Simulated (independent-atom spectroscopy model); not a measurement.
## BiBr: electron backscattering and penetration

Material: BiBr, density 7.076 g/cm³ (from a cell in the Crystallography Open Database). Simulated by single-scattering Monte Carlo in a thick homogeneous target (6000 tracks per energy, so values carry statistical noise): Dirac partial-wave elastic cross sections of free atoms and continuous slowing down by the Joy-Luo formula, without straggling or secondary electrons. Tracks are followed down to 3 % of the beam energy or 100 eV, whichever is larger.

Input settings:

```yaml
task: "sem"
elements: ["Bi", "Br"]
counts: [1, 1]
density: 7.076   # g/cm^3
beam_energy: [15, 25, 30]   # keV
tilt: 45   # deg
```

Beam tilt 45° from the normal.

```
beam (keV)  backscatter coefficient  mean exit energy / beam energy  depth holding 99 % of tracks (nm)  median deposition depth (nm)  radius holding 90 % of exits (nm)
        15                     0.55                            0.79                                850                           220                                460
        25                     0.55                            0.80                               1900                           500                               1000
        30                     0.55                            0.81                               2600                           690                               1400
```

Run: 1.9 s of CPU time on 1 thread of Intel(R) Xeon(R) Processor @ 2.60GHz (shared host), peak memory 0.87 GiB.
